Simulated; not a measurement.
# Calculated with an electronic-structure code: Li2Pt, vacancy hop by nudged elastic band

Run with:

```bash
dft run input.yaml --threads 4 --pin off --max-ram 8192MiB --backend cpu --events-out ev --progress --plain --runs-dir out
```

Input:

```yaml
crystal:
  lattice:
    - [8.505984, 0.0, 0.0]
    - [-4.252992, 7.366404, 0.0]
    - [0.0, 0.0, 5.376996]
  atoms:
    - { symbol: Li, position: [0.16991056, 0.33879835, 0.24875022] }
    - { symbol: Li, position: [0.33398662, 0.16409263, 0.2468518] }
    - { symbol: Pt, position: [-0.00090546, -0.00368974, 0.00765413] }
    - { symbol: Li, position: [0.16294184, 0.33421782, 0.74698956] }
    - { symbol: Li, position: [0.33118543, 0.16563808, 0.74818612] }
    - { symbol: Li, position: [0.16441234, 0.83581584, 0.24838098] }
    - { symbol: Li, position: [0.32844002, 0.66404258, 0.25412398] }
    - { symbol: Pt, position: [-0.00436923, 0.49827452, 0.0030199] }
    - { symbol: Li, position: [0.16725663, 0.83470043, 0.74989838] }
    - { symbol: Li, position: [0.33600313, 0.66752501, 0.75332795] }
    - { symbol: Pt, position: [-0.00279013, 0.49921678, 0.50642504] }
    - { symbol: Li, position: [0.66395919, 0.33107861, 0.25174497] }
    - { symbol: Li, position: [0.83166432, 0.16900084, 0.25078133] }
    - { symbol: Pt, position: [0.49783552, 0.00010132, 0.00385026] }
    - { symbol: Li, position: [0.66974289, 0.33743087, 0.75131272] }
    - { symbol: Li, position: [0.82875122, 0.16761984, 0.74484983] }
    - { symbol: Pt, position: [0.50514381, -0.00033505, 0.50660114] }
    - { symbol: Li, position: [0.66775087, 0.83452826, 0.25660823] }
    - { symbol: Li, position: [0.83606149, 0.672422, 0.24765376] }
    - { symbol: Pt, position: [0.49780376, 0.4998677, -0.00061877] }
    - { symbol: Li, position: [0.66390886, 0.83015724, 0.7445925] }
    - { symbol: Li, position: [0.83295962, 0.66048178, 0.74586371] }
    - { symbol: Pt, position: [0.49933327, 0.50143683, 0.49958011] }
kpoints:
  mp_grid: { grid: [2, 2, 3] }
magnetization:
  spin_polarized: false
scf:
  occupations: { method: fermi_dirac, width: 0.05 }
hamiltonian:
  pseudopotentials: { kind: paw }
  xc: pbe
basis:
  ecutwfc: 420
neb:
  images: 5
  relax_end_points: true
  climbing: true
  f_tol: 0.1
  max_iterations: 40
  order_check: false
  final_atoms:
    - { symbol: Li, position: [0.16991056, 0.33879835, 0.24875022] }
    - { symbol: Li, position: [0.33398662, 0.16409263, 0.2468518] }
    - { symbol: Pt, position: [0.00270567, 0.0008002, 0.49489854] }
    - { symbol: Li, position: [0.16294184, 0.33421782, 0.74698956] }
    - { symbol: Li, position: [0.33118543, 0.16563808, 0.74818612] }
    - { symbol: Li, position: [0.16441234, 0.83581584, 0.24838098] }
    - { symbol: Li, position: [0.32844002, 0.66404258, 0.25412398] }
    - { symbol: Pt, position: [-0.00436923, 0.49827452, 0.0030199] }
    - { symbol: Li, position: [0.16725663, 0.83470043, 0.74989838] }
    - { symbol: Li, position: [0.33600313, 0.66752501, 0.75332795] }
    - { symbol: Pt, position: [-0.00279013, 0.49921678, 0.50642504] }
    - { symbol: Li, position: [0.66395919, 0.33107861, 0.25174497] }
    - { symbol: Li, position: [0.83166432, 0.16900084, 0.25078133] }
    - { symbol: Pt, position: [0.49783552, 0.00010132, 0.00385026] }
    - { symbol: Li, position: [0.66974289, 0.33743087, 0.75131272] }
    - { symbol: Li, position: [0.82875122, 0.16761984, 0.74484983] }
    - { symbol: Pt, position: [0.50514381, -0.00033505, 0.50660114] }
    - { symbol: Li, position: [0.66775087, 0.83452826, 0.25660823] }
    - { symbol: Li, position: [0.83606149, 0.672422, 0.24765376] }
    - { symbol: Pt, position: [0.49780376, 0.4998677, -0.00061877] }
    - { symbol: Li, position: [0.66390886, 0.83015724, 0.7445925] }
    - { symbol: Li, position: [0.83295962, 0.66048178, 0.74586371] }
    - { symbol: Pt, position: [0.49933327, 0.50143683, 0.49958011] }
```

Origin of the cell: a database entry, scaled a little.

The cell is 2×2×2 cells of Li2Pt with one Pt taken out; atom 3 (Pt) hops into the empty site, 2.62 Å away before the end points are relaxed. All atoms were shaken by about 0.02 Å first.

Output (shortened):

```
Warning: neb: disabling space-group detection — the band's intermediate images generally break the endpoint symmetry, so no spatial operation reduces the k-mesh or symmetrises the density, ex […]
Pseudopotentials: kind: paw
Pseudopotential: Li, paw, valence charge 3, recommended cutoff 420 eV (normal), Li.paw
Pseudopotential: Pt, paw, valence charge 18, recommended cutoff 420 eV (normal), Pt.paw
Functional definition: PBE
  exchange = pbe_x(kappa = kappa, mu = beta*pi^2/3)
  correlation = pbe_c(beta = beta)
parallel-image band execution: 4 concurrent image workers
NEB image 0
Crystal: 23 atoms, lattice volume = 336.915 Å³
Basis set: ecut = 420 eV, 6587 PW (Γ), exchange–correlation on 120×120×72 points (8 copies of the dense FFT grid, shifted against one another)
Bands: 110, of which v1, the nominal top of the filled ones, is band 87 counted from 1 (86 counted from 0)
[… 6 lines left out …]
Initial density: superposition of atomic densities (neutral atoms: chi_scale 0, normalization atom), corrected by the library's trained network
Functional: x = pbe(κ = 0.804, μ = 0.219515), c = pbe(β = 0.066725)
SCF iter   1: F=—  HF=-90947.194300 eV  Δρ=3.58e-3  dr2=7.23e-2  defer=42
SCF iter   2: F=—  HF=-90947.183433 eV  Δρ=1.61e-3  dr2=1.87e-2  defer=69
SCF iter   3: F=—  HF=-90947.179791 eV  Δρ=3.90e-4  dr2=1.61e-3  defer=69
SCF iter   4: F=—  HF=-90947.179496 eV  Δρ=1.02e-4  dr2=4.99e-5  defer=69
SCF iter   5: F=—  HF=-90947.179067 eV  Δρ=3.20e-5  dr2=4.97e-6  defer=69
SCF iter   6: F=—  HF=-90947.179067 eV  Δρ=8.31e-6  dr2=4.00e-7  defer=69
SCF iter   7: F=-90947.179067 eV  HF=-90947.179067 eV  Δρ=2.78e-6  dr2=3.90e-8
NEB iter   1: max|band force component| = 3.036e-1 eV/Å  barrier→ = 0.6085 eV  barrier← = 0.6085 eV  CI = image 3  Δτ_max = 0.0614 Å  (64 SCF iters)
NEB iter   2: max|band force component| = 4.228e-2 eV/Å  barrier→ = 0.5563 eV  barrier← = 0.5564 eV  CI = image 3  Δτ_max = 0.0000 Å  (41 SCF iters)
--- NEB band (7 images, 2 band iterations, 105 SCF iterations, 44 more in tests of the images' electronic states and relaxations of end points) ---
  forward barrier  = 0.556296 eV
  backward barrier = 0.556356 eV
  lagrangian_above_aufbau_ev (what the smearing adds, to first order; not taken off the barriers): saddle image -0.028277 eV, end points -0.047864 and -0.048222 eV
  climbing image's point = of an order that was not read
  energies are F+E_penalty+E_count in eV, relative to image 0
  image     s (Å)  Δ vs image 0  max|band force component| (eV/Å)
      0    0.0000      0.000000                                 —
      1    0.4482      0.143679                          3.584e-2
      2    0.8962      0.421409                          3.551e-2
  *   3    1.3440      0.556296                          4.228e-2
      4    1.7917      0.421858                          3.608e-2
      5    2.2396      0.144244                          3.011e-2
      6    2.6877     -0.000060                                 —
```

The converged band:

| image | path over all atoms (Å) | ΔF (eV) | Pt x | y | z (Å) |
| --- | --- | --- | --- | --- | --- |
| 0 | 0.00 | 0.000 | -0.01 | 0.00 | 0.00 |
| 1 | 0.45 | 0.144 | -0.01 | 0.00 | 0.44 |
| 2 | 0.90 | 0.421 | -0.01 | 0.00 | 0.89 |
| 3 | 1.34 | 0.556 | -0.01 | 0.00 | 1.34 |
| 4 | 1.79 | 0.422 | -0.01 | 0.00 | 1.80 |
| 5 | 2.24 | 0.144 | -0.01 | 0.00 | 2.24 |
| 6 | 2.69 | 0.000 | -0.01 | 0.00 | 2.69 |

Highest image (3), forces in eV/Å:

```xyz
23
Lattice="8.506 0.000 0.000 -4.253 7.366 0.000 0.000 0.000 5.377" Properties=species:S:1:pos:R:3:forces:R:3 pbc="T T T" image=3
Li   -0.006    2.546    1.342   -0.001   -0.024    0.003
Li    2.198    1.274    1.342   -0.022   -0.011    0.003
Pt   -0.007    0.001    1.343   -0.004    0.002   -0.001
Li   -0.008    2.515    4.031    0.001   -0.041   -0.001
Li    2.168    1.258    4.032   -0.037   -0.022   -0.004
Li   -2.058    6.096    1.349   -0.018    0.011    0.006
Li   -0.009    4.912    1.353    0.002    0.000   -0.001
Pt   -2.134    3.685   -0.005    0.002    0.001    0.021
Li   -2.082    6.111    4.040   -0.037    0.021   -0.002
Li   -0.006    4.913    4.042    0.000    0.000   -0.005
Pt   -2.134    3.685    2.697   -0.001   -0.002   -0.021
Li    4.247    2.457    1.360   -0.001    0.000    0.002
Li    6.296    1.274    1.341    0.020   -0.012    0.001
Pt    4.246    0.001   -0.002    0.000    0.000    0.022
Li    4.244    2.457    4.049    0.000    0.000   -0.001
Li    6.320    1.259    4.029    0.037   -0.020   -0.003
Pt    4.245    0.001    2.700    0.001    0.001   -0.021
Li    2.041    6.095    1.350    0.022    0.013    0.005
Li    4.245    4.824    1.334    0.000    0.021    0.000
Pt    2.119    3.685   -0.005   -0.001    0.000    0.023
Li    2.072    6.112    4.041    0.035    0.021    0.000
Li    4.247    4.854    4.021    0.000    0.042   -0.004
Pt    2.119    3.685    2.698    0.001    0.000   -0.023
```

Barrier of this path: 0.56 eV forwards, 0.56 eV backwards, after 2 band iterations.

Caveats: no moments, though an odd count or open d shells may carry them; no spin-orbit coupling, though heavy elements are present; the k mesh is coarse if the cell is a metal; a small cell with a neutral vacancy and no spin, whose shape can make like sites unlike; the cell is held at a rescaled volume, and strain moves barriers; the hop was drawn among near neighbours and need not be the easiest path; few images and a loose tolerance, and neither the top nor the ends were tested for their order.

Time: 75 s on 4 threads of Intel(R) Xeon(R) 6975P-C (Granite Rapids), with other jobs on the host, peak memory 2.2 GiB, from the program's own first density.
